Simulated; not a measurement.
CoO:
```
CELL_PARAMETERS angstrom
      1.49761     0.86464     4.86788
     -1.49761     0.86464     4.86788
      0.00000    -1.72929     4.86788
ATOMIC_POSITIONS crystal
  Co 0.00000 0.00000 0.00000
  O  0.75000 0.75000 0.75000
  Co 0.50000 0.50000 0.50000
  O  0.25000 0.25000 0.25000
```
The run is spin-polarised; directions of the spins, atom by atom: ↑ 0 ↓ 0.

Relaxed with r²SCAN.

Q: Give the Bader charges and basin volumes of the independent atoms, r²SCAN (plane waves, PAW).

A: 

```csv
atom,Bader charge (e),Bader volume (Å³)
Co1,+1.32,8.6
O2,-1.32,10.3
```

Space group R-3m (nearly rock salt). The cell lies within 0.08 Å of space group Fm-3m (rock salt), so the lower symmetry may be a remainder of the relaxation or due to the spin order. Symmetry was held in the r²SCAN relaxation, as lowered by the spin order. Magnetic state: antiferromagnetic, chosen from 5 collinear starts compared on coarse meshes (ties went to the first, and starts can fall back to one state), not a proven ground state. Textbook magnetic order: antiferromagnetic. Other orbital occupations within this spin state were not tried. No Hubbard U is applied.

Potentials: the earlier of the program's two PAW sets. The files were generated under PBE; for other functionals the program regenerates the frozen cores, and for LDA and PBEsol the local potential too.
